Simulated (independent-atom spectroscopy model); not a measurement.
## Angle-resolved photoemission from 1.4 nm ZrN on SiO₂

Calculated: angle-resolved photoelectron peak ratio of a uniform film on a substrate, with effective attenuation lengths from TPP-2M inelastic mean free paths (nominal band gaps) corrected for elastic scattering by the single-scattering albedo, Dirac-Hartree-Slater cross sections, magic-angle geometry in the dipole approximation. Angles are from the surface normal. Film ZrN (6.67 g/cm³) on SiO₂ (2.2 g/cm³), photon energy 1486.7 eV, peaks Zr 3p3/2 (film) and O 1s (substrate).

Attenuation lengths: 1.69 nm for the film peak in the film, 1.44 nm for the substrate peak in the film and 2.59 nm in the substrate.

The ratio is R = R∞·[1 − exp(−d/(L_f cos θ))]/exp(−d/(L_s cos θ)), with L_f and L_s the first two lengths and R∞ = 0.9971 the ratio of the bulk signals, which holds the third.

| emission angle (°) | film/substrate ratio |
| --- | --- |
| 0 | 1.49 |
| 10 | 1.52 |
| 20 | 1.64 |
| 30 | 1.89 |
| 40 | 2.35 |
| 45 | 2.72 |
| 50 | 3.28 |
| 55 | 4.16 |
